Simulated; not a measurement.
# BiBrO: energy from the work of forces and stress

```xyz
6
Lattice="3.9200 0.0000 0.0000 0.0000 3.9200 0.0000 0.0000 0.0000 8.1100" Properties=species:S:1:pos:R:3 pbc="T T T"
Bi    0.0000    1.9600    1.2408
Bi    1.9600    0.0000    6.8692
Br    0.0000    1.9600    5.2715
Br    1.9600    0.0000    2.8385
O     0.0000    0.0000    0.0000
O     1.9600    1.9600    0.0000
```

Level of theory: DFT PBE, scalar-relativistic, plane waves, PAW.

Cutoff 420 eV; k points 8×8×4 on the computed 6-atom cell (Γ-centred); Gaussian smearing, width 0.02 eV; no spin polarisation.

At the start the stress (GPa, compression positive, xx yy zz yz xz xy) is 3.50 3.50 3.33 0.00 0.00 0.00 and the forces (eV/Å) are Bi1 (0.00, 0.00, 0.53); Bi2 (0.00, 0.00, -0.53); Br3 (0.00, 0.00, 0.17); Br4 (0.00, 0.00, -0.17); O5 (0.00, 0.00, 0.00); O6 (0.00, 0.00, 0.00). Each variant moves atoms by u and then strains the cell by ε, so an atom ends at (r + u)(1 + ε); shears are tensor components, each standing twice in ε. The starting volume is 124.62 Å³.

Variant 1: strain (xx yy zz yz xz xy, %) -2.99 -2.99 -4.49 -0.82 0.82 0.42, moves (Å) Bi1 (0.092, -0.104, -0.085); Bi2 (-0.104, 0.092, 0.085); Br3 (0.071, -0.076, 0.173); Br4 (-0.076, 0.071, -0.173); O5 (0.016, 0.016, 0.000); O6 (0.002, 0.002, 0.000). There the stress is 25.18 25.18 23.26 3.11 -3.11 -0.85 GPa and the forces (eV/Å) are Bi1 (-1.37, 1.64, 3.96); Bi2 (1.64, -1.37, -3.96); Br3 (-0.29, 0.33, -1.08); Br4 (0.33, -0.29, 1.08); O5 (-1.02, -1.02, 0.00); O6 (0.70, 0.70, 0.00).

Variant 2: no strain, moves (Å) Bi1 (0.310, -0.209, -0.027). There the stress is 7.18 5.99 6.47 1.52 -3.06 0.06 GPa and the forces (eV/Å) are Bi1 (-1.80, 0.85, 2.08); Bi2 (0.24, -0.17, -0.73); Br3 (-0.01, 0.01, 0.18); Br4 (0.09, -0.06, -0.07); O5 (0.23, -0.56, -0.47); O6 (1.26, -0.07, -0.99).

Variant 3: strain (xx yy zz yz xz xy, %) 2.79 2.79 1.29 0.00 0.00 0.00, moves (Å) Bi1 (0.000, 0.000, 0.076); Bi2 (0.000, 0.000, -0.076); Br3 (0.000, 0.000, 0.071); Br4 (0.000, 0.000, -0.071). There the stress is -3.55 -3.55 -3.04 0.00 0.00 0.00 GPa and the forces (eV/Å) are Bi1 (0.00, 0.00, -1.46); Bi2 (0.00, 0.00, 1.46); Br3 (0.00, 0.00, -0.09); Br4 (0.00, 0.00, 0.09); O5 (0.00, 0.00, 0.00); O6 (0.00, 0.00, 0.00).

Variant 4: strain (xx yy zz yz xz xy, %) -4.58 -0.95 -4.14 -3.00 -2.07 -1.54, moves (Å) Bi1 (-0.012, -0.082, 0.131); Bi2 (-0.132, 0.085, -0.030); Br3 (-0.043, -0.209, -0.257); Br4 (0.190, -0.087, 0.200); O5 (0.135, 0.303, -0.016); O6 (-0.138, -0.011, -0.028). There the stress is 17.63 18.73 13.68 9.56 -2.18 3.56 GPa and the forces (eV/Å) are Bi1 (-0.12, 2.14, 2.02); Bi2 (1.16, -1.18, -2.37); Br3 (0.54, 0.71, 1.16); Br4 (-0.81, 0.06, -1.02); O5 (-2.71, -4.02, -0.40); O6 (1.94, 2.30, 0.61).

**Question.** Estimate each change of free energy from forces and stresses by the trapezoid rule along the path (r + tu)(1 + tε), t from 0 to 1, and compare with the computed change.

**Answer.** The derivative of the energy along the path is −F·u(1 + tε) for the atoms and −V σ(1 + tε)⁻¹ : ε for the cell, with F, σ and V taken at t (σ positive in compression; 1 eV/Å³ = 160.2 GPa). Averaging t = 0 and t = 1 gives, in meV per atom:
| variant | work on atoms | work on cell | sum | computed |
| --- | --- | --- | --- | --- |
| 1 | 142.7 | 184.6 | 327.2 | 290.4 |
| 2 | 67.1 | 0.0 | 67.1 | 56.1 |
| 3 | 10.9 | 0.6 | 11.6 | 15.2 |
| 4 | 224.0 | 156.6 | 380.6 | 325.0 |

The rule is exact for a quadratic energy surface and overshoots a term ct³ by c/2, so the difference between the last two columns measures the net anharmonic part along the path (terms of opposite sign can cancel, and the finite basis adds a little): 13 to 24 % here. 

Spin–orbit coupling is left out, which can shift energies with elements as heavy as these.

Run times: 5 timed runs behind this (PBE single point; inputs of 6 atoms) took 24 to 93 s of wall time each (median 68 s), on one thread (processor not recorded). The program was a development build.
